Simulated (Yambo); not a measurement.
Yambo run on SiO2 (space group P6_3/mmc, No. 194). The wavefunctions are norm-conserving LDA (Quantum ESPRESSO, 84 Ry, no spin-orbit coupling) ones on a 3×3×2 mesh (32 occupied bands); a = 5.2328 Å, b = 5.2328 Å, c = 8.5398 Å, α = 90.00°, β = 90.00°, γ = 120.00°.

Yambo input:

```
rim_cut
gw0
dyson
el_el_corr
HF_and_locXC
ppa
em1d
RandQpts= 1000000
RandGvec= 1 Ry
EXXRLvcs= 84 Ry
VXCRLvcs= 336 Ry
Chimod= "HARTREE"
% BndsRnXp
 1 | 288 |
%
NGsBlkXp= 7 Ry
% LongDrXp
 1.0 | 1.0 | 1.0 |
%
PPAPntXp= 27.2114 eV
% GbndRnge
 1 | 184 |
%
GTermKind= "none"
DysSolver= "n"
ExtendOut
% QPkrange
 1 | 1 | 32 | 33 |
%
```

k points by index: 1 = Γ.

Resulting energies as the program prints them:

```
#    K-point    Band    Eo [eV]    E [eV]    E-Eo [eV]    Vxc [eV]    Vnlxc [eV]    Sc|Eo [eV]    Sc|E [eV]    dSc/dw|Eo [eV]    Re(Z)    Im(Z)
#
    1    32    0.000000    -1.531979    -1.531979    -20.06925    -26.03325    4.110008    4.432012    -5.719133    0.826326    -0.990239E-3
    1    33    5.355070    6.697274    1.342204    -8.164499    -4.183960    -2.479184    -2.638335    -3.226412    0.893999    -0.689367E-3
```
(The two width columns are left out.) Convergence of these settings isn't established.

Geometry of the Materials Project entry, not relaxed at this level.

This is not the ordinary phase of the substance.
